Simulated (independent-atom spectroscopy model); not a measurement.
## X-ray reflectivity of AlN / SiC

Calculated: specular X-ray reflectivity by Parratt recursion with Névot-Croce roughness and Henke factors; no beam divergence or background; θ is the grazing angle of incidence, not 2θ. Photon energy 8047.8 eV; layers from the top.

```tsv
layer	density (g/cm³)	thickness (nm)	roughness of its top (nm)
AlN	3.13	52.3	0.71
SiC	3.21	substrate	0.69
```

```tsv
θ (°)	log₁₀ R
0.07	0.00
0.09	0.00
0.11	-0.01
0.13	-0.01
0.15	-0.01
0.17	-0.01
0.19	-0.01
0.21	-0.02
0.23	-0.02
0.25	-0.05
0.27	-0.49
0.29	-0.98
0.31	-1.08
0.33	-1.39
0.35	-1.46
0.37	-1.61
0.39	-1.82
0.41	-1.87
0.43	-1.96
0.45	-2.14
0.47	-2.23
0.49	-2.25
0.51	-2.38
0.53	-2.52
0.55	-2.55
0.57	-2.59
0.59	-2.72
0.61	-2.83
0.63	-2.84
0.65	-2.89
0.67	-3.02
0.69	-3.11
0.71	-3.11
0.73	-3.16
0.75	-3.28
0.77	-3.36
0.79	-3.36
0.81	-3.41
0.83	-3.53
0.85	-3.60
```

The reflectivity stays below one half from 0.27° on. Away from its ends the grid shows no minima deeper than 0.02 in log₁₀ R, and log₁₀ R is -3.6 at 0.85°.
